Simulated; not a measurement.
With r²SCAN in a plane-wave PAW code, CoO in the NiAs type structure (P6_3/mmc) relaxes to a = 2.922 Å, c = 5.108 Å. Co has 6 nearest neighbours from 2.12 Å (octahedral); O has 6 nearest neighbours from 2.12 Å (trigonal prismatic). Against the elements it lies at -0.98 eV/atom, with no fitted shifts.

The Kohn–Sham gap is 0.31 eV (indirect). The valence maximum lies at M and the conduction minimum at A. The electron mass is 1.1, 1.3, 1.3 mₑ (principal values). The magnetic state found is antiferromagnetic.

An equation-of-state fit gives a bulk modulus of 193 GPa. Bader charges are Co +1.28, O -1.28 e.

The start of the workflow was typed in or built on a structure type; neither database checked (COD, Materials Project) lists it. It is not the phase usual at ambient conditions (space group No. 225). The r²SCAN relaxation kept the symmetry of its start, as lowered by the spin order; whether a distortion lowers the energy is not shown. Spin order of the final state: antiferromagnetic, chosen from 3 collinear starts compared on coarse meshes (ties went to the first, and starts can fall back to one state), not a proven ground state. Other orbital occupations within this spin state were not tried. No Hubbard U is applied. The references are the lowest solids computed at this level, not always the standard phases (solids in place of the gases).

Potentials: the later of the program's two PAW sets.
